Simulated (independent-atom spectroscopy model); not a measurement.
YbNdSe₃: calculated X-ray and electron spectroscopy data

Density 7.152 g/cm³ (from a cell in the Crystallography Open Database); formula mass 554 g/mol; mass fractions Yb 31.2 %, Nd 26.0 %, Se 42.7 %.

**X-ray fluorescence.** Simulated primary fluorescence of a thick homogeneous sample (Sherman equation, xraylib cascade cross sections); no secondary enhancement or detector response. Only a fixed set of main lines is modelled (Kα, Kβ; from Sc Lℓ, Lη, Lα, Lβ1-4,6,15, Lγ1-3; from Gd Mα and Mβ, which are rough), and Siegbahn partners within 80 eV are merged at their weighted mean. Lines under 1 keV or 0.3 % are left out.

Conditions: 59.54 keV photons, incidence 90°, take-off 30° from the surface.

| energy (keV) | assignment | relative intensity | depth (μm) |
| --- | --- | --- | --- |
| 5.228 | Nd Lα1,2 | 0.51 | 2.2 |
| 5.722 | Nd Lβ1 | 0.34 | 2.8 |
| 11.208 | Se Kα1,2 | 3.3 | 5.0 |
| 12.494 | Se Kβ1,3 | 0.65 | 6.6 |
| 36.847 | Nd Kα2 | 53.3 | 60 |
| 37.361 | Nd Kα1 | 100.0 | 62 |
| 42.166 | Nd Kβ3 | 13.2 | 79 |
| 42.272 | Nd Kβ1 | 25.7 | 80 |
| 43.338 | Nd Kβ2 | 9.0 | 84 |

The depth is the 1/e sampling depth of each line in this geometry.

**Photoelectron survey.** Peak areas are calculated for a homogeneous solid (computed cross sections, dipole angular factors, TPP-2M paths, tabulated binding energies of the elements, no chemical shifts). The TPP-2M gap parameter is set to 0, which shortens the paths if the solid is an insulator. At this photon energy non-dipole terms are ignored and TPP-2M is extrapolated. Listed are full shells bound by more than 14 eV, with kinetic energy above 150 eV and area above 1 % of the strongest (a doublet is listed only if both partners pass the cuts on binding and kinetic energy, and then whole if its stronger partner passes 1 %); Auger lines and the 2s levels of N, O and F are left out, and shallow levels are bands in real solids.

Conditions: photon energy 2984.3 eV, 60° between source and analyser.

| binding energy (eV) | assignment | relative intensity |
| --- | --- | --- |
| 21.1 | Nd 5p | 2.3 |
| 24.1 | Yb 5p3/2 | 2.1 |
| 30.3 | Yb 5p1/2 | 1.1 |
| 52.0 | Yb 5s | 1.2 |
| 54.6 | Se 3d5/2 | 3.9 |
| 55.5 | Se 3d3/2 | 2.7 |
| 120.5 | Nd 4d | 15.2 |
| 160.7 | Se 3p3/2 | 18.8 |
| 166.5 | Se 3p1/2 | 10.0 |
| 182.4 | Yb 4d5/2 | 18.2 |
| 191.2 | Yb 4d3/2 | 13.1 |
| 224.6 | Nd 4p3/2 | 10.1 |
| 229.6 | Se 3s | 13.4 |
| 243.3 | Nd 4p1/2 | 5.2 |
| 319.2 | Nd 4s | 4.5 |
| 339.7 | Yb 4p3/2 | 15.3 |
| 388.7 | Yb 4p1/2 | 7.5 |
| 480.5 | Yb 4s | 6.1 |
| 980.4 | Nd 3d5/2 | 42.1 |
| 1003.3 | Nd 3d3/2 | 29.7 |
| 1297.0 | Nd 3p3/2 | 31.8 |
| 1403.0 | Nd 3p1/2 | 15.3 |
| 1433.9 | Se 2p3/2 | 100.0 |
| 1474.3 | Se 2p1/2 | 51.9 |
| 1528.0 | Yb 3d5/2 | 71.8 |
| 1575.0 | Nd 3s | 10.5 |
| 1576.0 | Yb 3d3/2 | 49.8 |
| 1652.0 | Se 2s | 44.0 |
| 1950.0 | Yb 3p3/2 | 31.3 |
| 2173.0 | Yb 3p1/2 | 11.9 |
| 2398.0 | Yb 3s | 6.7 |

**Photon attenuation.** Mixture-rule values, computed from tabulated elemental coefficients (Elam et al. 2002): photoabsorption, coherent and incoherent scattering.

```
hν (keV)  μ/ρ (cm²/g)  half-value layer (mm)  photo (%)  coherent (%)  incoherent (%)
    2.95         1327               0.000730       99.5           0.5             0.0
   8.048        183.5                0.00528       98.0           1.9             0.0
    24.6        27.42                 0.0353       96.0           3.6             0.3
    46.8        8.955                  0.108       94.5           4.3             1.2
      50        7.520                  0.129       93.9           4.6             1.5
   59.54        4.766                  0.203       92.2           5.5             2.4
     100        2.180                  0.445       89.9           5.0             5.1
     150       0.7936                   1.22       80.2           6.7            13.1
     200       0.4148                   2.34       68.9           7.6            23.5
     300       0.1956                   4.96       48.2           7.5            44.3
```
